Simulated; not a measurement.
BP4: balancing the decomposition

Computed with an electronic-structure code, DFT PBE, scalar-relativistic, plane waves, PAW. All cells share a 420 eV cutoff and Γ-centred k meshes spaced at most about 0.3 Å⁻¹ (about 0.25 or finer for metals, 2π included). No spin polarisation.

The zero of energy is the elements' standard structures at the same level; no fitted shifts are applied. The references include black phosphorus.

All energies are static (0 K, no zero-point motion). Weakly bound directions are ill-defined at this level, which has no dispersion term (BP4 P-6m2). In BP4 P-6m2 an odd number of electrons in the primitive cell allows no gap without spin; a larger cell or a magnetic state could open one. The reference form of P is held partly by dispersion forces, which this level lacks.

A trial structure of BP4 (reached from: random cell; relaxed: space group P-6m2 (No. 187), a = 3.172 Å, c = 11.032 Å) has a formation energy of 0.405 eV/atom. It holds P–P nets (shortest 2.40 Å). At its composition the lowest mixture among the elements and 2 reference phases computed alike (others may be missing) consists of these:

```tsv
phase	source	ΔE_f (eV/atom)
P (solid)	element	-0.001
BP (F-43m)	Materials Project	-0.429
```

The lowest database cell of P (-0.001) lies slightly below the reference, hence the non-zero entry.

Question: Write the balanced decomposition and find its energy per atom, per formula unit and per mole of formula units.

Answer: Balancing B and P gives BP4 → 3 P + BP. The left side holds 5 atoms, and the products take 3/5 (P) and 2/5 (BP) of them. The mixture therefore lies at 3/5 × (-0.001) + 2/5 × (-0.429) = -0.172 eV/atom. The reaction energy is -0.172 − (0.405) = -0.577 eV/atom. Times 5 atoms that is -2.885 eV per BP4, and times 96.485 it is -278 kJ per mole of BP4. Decomposition is downhill, so the trial structure is unstable against this mixture.
